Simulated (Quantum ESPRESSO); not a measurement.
## Calculated data, SiPO3F3 (made-up cell, one site empty)

Computed with Quantum ESPRESSO 7.5. Calculation on a made-up crystal cell, not a measurement: periodic Kohn-Sham density functional theory in plane waves with PseudoDojo standard norm-conserving scalar-relativistic pseudopotentials, each functional with its own files (v0.5 for PBE, v0.4.1 for LDA and PBEsol), no spin polarisation, no spin-orbit coupling, atoms not relaxed, stress positive in tension, energies less a fixed whole-eV offset for each atom's element; levels are Kohn-Sham levels at fractions of this cell's reciprocal vectors, counted from the reference band (half the neutral cell's valence electrons, rounded up) at Gamma; error bars cover cutoff and k-mesh only, not smearing or the files; each bar is the largest change over components, and at least 0.002 eV, 0.002 eV per angstrom or 0.02 GPa; added strain carries the atoms with the cell, and shear is the tensor component; no dispersion term; energies are for the whole cell, and the offsets were chosen from early runs and are not element reference energies.

```cif
# cell vector a (Å): 5.1427 0.0000 0.0000
# cell vector b (Å): -2.5713 4.4537 0.0000
# cell vector c (Å): 0.0000 0.0000 5.7063
data_SiPO3F3
_symmetry_space_group_name_H-M 'P 1'
_symmetry_Int_Tables_number 1
_cell_length_a 5.1427
_cell_length_b 5.1427
_cell_length_c 5.7063
_cell_angle_alpha 90.000
_cell_angle_beta 90.000
_cell_angle_gamma 120.000
_cell_volume 130.70
loop_
_atom_site_label
_atom_site_type_symbol
_atom_site_fract_x
_atom_site_fract_y
_atom_site_fract_z
_atom_site_occupancy
Si1 Si 0.50642 0.99874 0.67403 1
P1 P 0.98281 0.48364 0.33428 1
F1 F 0.42640 0.27638 0.79177 1
O1 O 0.72886 0.14763 0.47474 1
O2 O 0.84726 0.57321 0.11456 1
F2 F 0.27836 0.43317 0.22447 1
O3 O 0.11429 0.74199 0.55411 1
F3 F 0.56787 0.85976 0.89182 1
_calc_lattice_type 'quartz'
_calc_empty_site 3
_calc_functional 'pbe'
_calc_cutoff 1143  # eV
_calc_fermi_dirac_smearing 0.025  # eV
_calc_scf_tolerance 1e-07  # eV
_calc_electrons_removed 0
_calc_added_strain_kind 'zz'
_calc_added_strain 0.0244
_calc_k_mesh '5 x 5 x 4, shifted by half a step'
_calc_structure_shown 'before the added strain of 0.0244'
_calc_stress_zz ?
_calc_stress_yy ?
```

Atoms:
```
atoms element  atom site  atom energy offset (eV)
           Si          1                     -115
            P          2                     -189
            F          4                     -677
            O          5                     -452
            O          6                     -452
            F          7                     -677
            O          8                     -452
            F          9                     -677
```

Questions
1. Estimate the stress zz of SiPO3F3 (made-up cell, one site empty).
2. SiPO3F3 (made-up cell, one site empty): stress yy?
3. Give the table of forces values for SiPO3F3 (made-up cell, one site empty).

Answers
1. 16.28 GPa
2. 15.27 GPa
3. 
Forces:
```
site  x (eV/Å)  y (eV/Å)  z (eV/Å)
   1    -6.596    0.6277     2.671
   2    -1.029     2.049    -3.078
   4      2.32    -2.975    -1.899
   5     2.666     3.052    -3.221
   6     3.712    -1.802     5.475
   7    -3.693    0.0935     2.347
   8     2.486    -1.117    -1.495
   9    0.1355   0.07259   -0.7993
```

Further results for SiPO3F3 (made-up cell, one site empty):

```
free energy less offsets : 21.33 eV
scf iterations           : 13
smearing term minus ts   : 0 eV
pressure                 : -15.83 GPa
stress xx                : 15.95 GPa
stress yz                : 3.828 GPa
stress xz                : 2.944 GPa
stress xy                : -2.292 GPa
reference band           : 24
error bar energy         : 0.002261 eV
error bar stress         : 0.02 GPa
error bar force          : 0.002 eV/Å
error bar next band up   : 0.002 eV
error bars from          : tighter rerun of this cell
```

Levels:
```
level k point  next band up (eV)
        Gamma              2.641
(1/2,1/2,1/2)               3.33
   (0.15,0,0)              2.847
   (0,0.15,0)              2.846
   (0,0,0.15)              2.739
```
